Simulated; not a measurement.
Unnamed-code input:

Unnamed-code input:
```yaml
crystal:
  lattice:
    - [0.0, 2.7103321067, 2.7103321067]
    - [2.7103321067, 0.0, 2.7103321067]
    - [2.7103321067, 2.7103321067, 0.0]
  atoms:
    - { symbol: K, position: [0.0, 0.0, 0.0] }
    - { symbol: F, position: [0.5, 0.5, 0.5] }
kpoints:
  mp_grid: { grid: [9, 9, 9] }
basis: { xc_grid: 2 }
hamiltonian:
  xc: pbe
  pseudopotentials: { kind: paw }
scf:
  occupations: { method: gaussian, width: 0.01 }
relax:
  f_tol: 0.01
  max_steps: 60
  cell: { stress_tol: 0.015 }
output: { eigenvalues: true }
```

Output (shortened):

```
Relaxation: its limit of steps is 60 (relax.max_steps)
Pseudopotentials: kind: paw
Pseudopotential: K, paw, valence charge 9
Pseudopotential: F, paw, valence charge 7
Functional definition: PBE
Crystal: 2 atoms, lattice volume = 39.820 Å³
Basis set: ecut = 420 eV, 749 PW (Γ), exchange–correlation on 54×54×54 points (8 copies of the dense FFT grid, shifted against one another)
Bands: 12, of which v1, the nominal top of the filled ones, is band 8 counted from 1 (7 counted from 0)
Symmetry: 48 space group operations
Space group: Fm-3m (ITA 225), of the structure as read, at distance tolerance 3.4e-5 Å
k-points: 35 of 729
Initial wavefunctions: pseudopotential atomic-orbital guess
Eigensolver: davidson
Functional: x = pbe(κ = 0.804, μ = 0.2195149727645171), c = pbe(β = 0.06672455060314922)
SCF iter   1: F=—  HF=-2348.803023 eV  |F-HF|=—  |Δ(HF+E_count)|=         —  Δρ=6.09e-4  dr2=6.93e-5  ethr=1.77e-3  ⟨swp⟩=6.5  Hψ=2804  notcnv=0
all-band conjugate gradients solve this SCF's bands
preconditioner: auto → none
SCF iter   2: F=—  HF=-2348.803003 eV  |F-HF|=—  |Δ(HF+E_count)|=   2.03e-5  Δρ=9.09e-4  dr2=2.53e-4  ethr=4.33e-7  ⟨swp⟩=2.2  Hψ=1119  notcnv=0
SCF iter   3: F=—  HF=-2348.802962 eV  |F-HF|=—  |Δ(HF+E_count)|=   4.12e-5  Δρ=3.57e-4  dr2=4.41e-5  ethr=4.33e-7  ⟨swp⟩=2.0  Hψ=679  notcnv=0
SCF iter   4: F=—  HF=-2348.802987 eV  |F-HF|=—  |Δ(HF+E_count)|=   2.52e-5  Δρ=2.18e-4  dr2=1.33e-5  ethr=2.75e-7  ⟨swp⟩=2.0  Hψ=750  notcnv=0
SCF iter   5: F=—  HF=-2348.802987 eV  |F-HF|=—  |Δ(HF+E_count)|=   8.49e-8  Δρ=1.43e-4  dr2=6.15e-6  ethr=8.29e-8  ⟨swp⟩=1.0  Hψ=420  notcnv=0
SCF iter   6: F=—  HF=-2348.802986 eV  |F-HF|=—  |Δ(HF+E_count)|=   1.04e-6  Δρ=7.25e-5  dr2=1.63e-6  ethr=3.84e-8  ⟨swp⟩=1.0  Hψ=420  notcnv=0
SCF iter   7: F=-2348.802986 eV  HF=-2348.802986 eV  |F-HF|=4.50e-8  |Δ(HF+E_count)|=   3.88e-7  Δρ=1.28e-5  dr2=5.27e-8  ethr=6.25e-10  ⟨swp⟩=3.0  Hψ=1558  notcnv=0
SCF 1 converged in 7 iterations: F = -2348.802986 eV  dr2 = 5.27e-8
relax step   1: F+E_penalty+E_count = -2348.80298555 eV  Δ(F+E_penalty+E_count) = +0.000e0 eV  max|allowed force component| = 0.0 eV/Å  Δτ_max = 0.0000 Å  P = +0.003 GPa  Ω = 39.820 Å³  (7 SCF iters, dr2 threshold 1.00e-7 eV, accepted)
Crystal: 2 atoms, lattice volume = 39.820 Å³
Initial density: handed on by an earlier stage of this run
Initial wavefunctions: pseudopotential atomic-orbital guess (no wavefunctions were taken with the density)
iter 1 solved again at ethr=1.37e-6 eV; its pass at ethr=3.10e-3 eV (dr2=2.19e-4 eV) is discarded
SCF iter   1: F=—  HF=-2348.802998 eV  |F-HF|=—  |Δ(HF+E_count)|=         —  Δρ=1.67e-5  dr2=8.93e-8  ethr=1.37e-6  ⟨swp⟩=2.3  Hψ=3732  notcnv=0
preconditioner: auto → none
SCF iter   2: F=—  HF=-2348.802986 eV  |F-HF|=—  |Δ(HF+E_count)|=   1.22e-5  Δρ=1.58e-5  dr2=6.24e-8  ethr=5.58e-10  ⟨swp⟩=2.0  Hψ=701  notcnv=0
SCF iter   3: F=—  HF=-2348.802986 eV  |F-HF|=—  |Δ(HF+E_count)|=   1.71e-8  Δρ=2.25e-6  dr2=9.97e-10  ethr=3.90e-10  ⟨swp⟩=2.0  Hψ=525  notcnv=0
SCF iter   4: F=—  HF=-2348.802986 eV  |F-HF|=—  |Δ(HF+E_count)|=  5.23e-11  Δρ=6.08e-7  dr2=1.29e-10  ethr=6.23e-12  ⟨swp⟩=2.0  Hψ=665  notcnv=0
SCF iter   5: F=—  HF=-2348.802986 eV  |F-HF|=—  |Δ(HF+E_count)|=  1.82e-12  Δρ=4.43e-7  dr2=6.30e-11  ethr=1.00e-12  ⟨swp⟩=1.0  Hψ=420  notcnv=0
SCF iter   6: F=—  HF=-2348.802986 eV  |F-HF|=—  |Δ(HF+E_count)|=  1.46e-11  Δρ=1.58e-7  dr2=7.35e-12  ethr=1.00e-12  ⟨swp⟩=1.0  Hψ=420  notcnv=0
SCF iter   7: F=-2348.802986 eV  HF=-2348.802986 eV  |F-HF|=9.09e-13  |Δ(HF+E_count)|=  9.09e-13  Δρ=5.40e-8  dr2=8.66e-13  ethr=1.00e-12  ⟨swp⟩=4.9  Hψ=1458  notcnv=0
SCF 2 converged in 7 iterations: F = -2348.802986 eV  dr2 = 8.66e-13
relax step   2: F+E_penalty+E_count = -2348.80298558 eV  Δ(F+E_penalty+E_count) = -3.116e-8 eV  max|allowed force component| = 0.0 eV/Å  Δτ_max = 0.0000 Å  P = +0.003 GPa  Ω = 39.820 Å³  stress off target by 3.27e-3 GPa  SCF on the basis re-selected at this cell (its energy is not comparable with the rows above)  (7 SCF iters)
basis re-selected at this cell: Δ(F+E_penalty+E_count) = -3.116e-8 eV, ΔP = +0.001 GPa vs the last step
the relaxation is at rest under the 48 symmetry operations that the run kept from its start: a minimum is not shown …
SCF converged after 7 iterations
Free energy (F): -2348.802986 eV
Harris-Foulkes:  -2348.802986 eV  (|F-HF|=9.09e-13)
Internal energy: -2348.802986 eV  (E = F + TS)
E sigma→0 (E₀):  -2348.802986 eV
Fermi energy:    4.153317 eV
--- Per-component energies (eV) ---
  E_band       = -130.690076
  E_kinetic    = 461.762620
  E_local      = -1133.130256  (includes V_loc(G=0)·N_el)
  E_nonlocal   = 85.889304
  E_hartree    = 409.127857
  E_xc         = -216.303423
  E_vxc        = -268.856136  (∫ρ·V_xc dr)
  E_paw        = -982.118005  (= ΣΔE_a)
  E_vpaw       = -94.613369  (= ΣTr[D̂ρ^β])
  E_aug_tail   = 0.002057  (compensation charges beyond the density's cutoff)
  E_ewald      = -974.033140
  E_smearing   =  0.000000  (= −TS)
  E_closure    = 0.000000  (closes the sum)
  Σ components = -2348.802986   (vs F -2348.802986, Δ=0.00e0)
  [band-id]    e_kinetic+e_local+e_nonlocal+2·e_hartree+e_vxc+e_vpaw+e_augmentation_tail = -130.690066   (vs E_band -130.690076, Δ=9.59e-6)
--- Forces (eV/Å), atoms counted from 1 ---
  atom   1  K      0.00000000     0.00000000     0.00000000
  atom   2  F      0.00000000     0.00000000     0.00000000
  max |Σ_I F_I| component: 0.0 eV/Å
--- Stress (GPa, compression-positive) ---
        0.003271       0.000000       0.000000
        0.000000       0.003271       0.000000
        0.000000       0.000000       0.003271
  P = ⅓ Tr σ = 0.0033 GPa (0.033 kbar)
  The stress holds the Pulay correction. Without it, at fixed plane waves, as pw.x and ABINIT print it: P = -0.2906 GPa
  The stress includes an estimate of the error left by incomplete SCF convergence (largest component  0.0000 GPa; it does not cover the PAW one-centre terms).
--- Band table (eV; the first three rows and the last of 35) ---
  k-point 0: bands = ["-25.0732", "-17.4585", "-8.3529", "-8.3529", "-8.3529", "1.1728", "1.1728", "1.1728", "7.1338", "11.7252", "11.7252", "11.7252"]
  k-point 1: bands = ["-25.0643", "-17.4663", "-8.3827", "-8.3569", "-8.3569", "1.0664", "1.1343", "1.1343", "7.4659", "11.5253", "11.8818", "11.8818"]
  k-point 2: bands = ["-25.0416", "-17.4862", "-8.4575", "-8.3671", "-8.3671", "0.8264", "1.0396", "1.0396", "8.3334", "11.1889", "12.2859", "12.2859"]
  k-point 34: bands = ["-24.9780", "-17.4890", "-8.6968", "-8.6556", "-8.4354", "0.7919", "0.9660", "1.0148", "10.5276", "10.9495", "12.1606", "14.2555"]
  band table: 12 of 12 bands, residual norms ≤ 1.0e-3 eV
--- Relaxed structure (1 steps of the walk, 1 accepted, 1 SCFs on fresh bases) ---
  F+E_penalty+E_count = -2348.80298558 eV   max|allowed force component| = 0.0 eV/Å   (the final SCF, on the basis selected at the relaxed cell)
to start a new deck from the relaxed geometry:
  cell:  # Å, volume = 39.8197 Å³
    - [0.0, 2.7103321067, 2.7103321067]
    - [2.7103321067, 0.0, 2.7103321067]
    - [2.7103321067, 2.7103321067, 0.0]
  atoms:
    - { symbol: K, position: [0.0, 0.0, 0.0] }
    - { symbol: F, position: [0.5, 0.5, 0.5] }
```

Cost: about 4 core-seconds (a rough figure) on shared cores.

Symmetry was held in the PBE relaxation.

Potentials: the later of the program's two PAW sets.

The unnamed code is a plane-wave DFT program.
